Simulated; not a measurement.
# Pr4Sb and its competing phases

These are results of DFT PBE, scalar-relativistic, plane waves, PAW, and for the lanthanide a 4f-in-core norm-conserving potential, not measurements. All cells share a 660 eV cutoff and Γ-centred k meshes spaced about 0.3 Å⁻¹ or finer (0.25 for metals, 2π included). No spin polarisation.

Energies over the elements count from the elements' standard structures at the same level, with no fitted energy shifts.

All energies are static (0 K, no zero-point motion). Spin–orbit coupling, which can matter for Sb, is left out.

The competitors are the elements and 4 reference phases of this chemical system (from databases or known types: Pr2Sb, Pr4Sb3, Pr5Sb3, PrSb), relaxed at the same level; other known phases may be missing.

The candidate was reached from: a relaxed cell, shaken at random and relaxed again.

Space group Cmmm (No. 65). a = 5.770 Å, b = 14.219 Å, c = 4.354 Å, α = 90.00°, β = 90.00°, γ = 90.00°
```csv
atom,site,symmetry,x,y,z
Pr,4j,m2m,0.5000,0.1228,0.5000
Pr,4i,m2m,0.5000,0.3327,0.0000
Sb,2d,mmm,0.0000,0.0000,0.5000
```

Question: Into what would it decompose?

Answer: Its formation energy is -0.323 eV/atom. The lowest competing mixture at this composition is this:

```csv
phase,space group,source,share of atoms,ΔE_f (eV/atom)
Pr,-,element,0.4667,0.000
Pr5Sb3,P6_3/mcm (No. 193),Materials Project,0.5333,-0.975
```

The mixture lies at -0.520 eV/atom, and the candidate lies 197 meV/atom above it. The candidate matches no cell in the subsets of the Crystallography Open Database and the Materials Project at hand. It is metastable at best. Phonons aren't part of this comparison.

The lanthanide is trivalent by construction, without f bands, f moments or other valences. The reference runs of the other elements, and any phases without the lanthanide, used 420 eV, which shifts energies against them by under 10 meV/atom. The lanthanide's reference is the lowest of its hcp, dhcp and fcc cells.
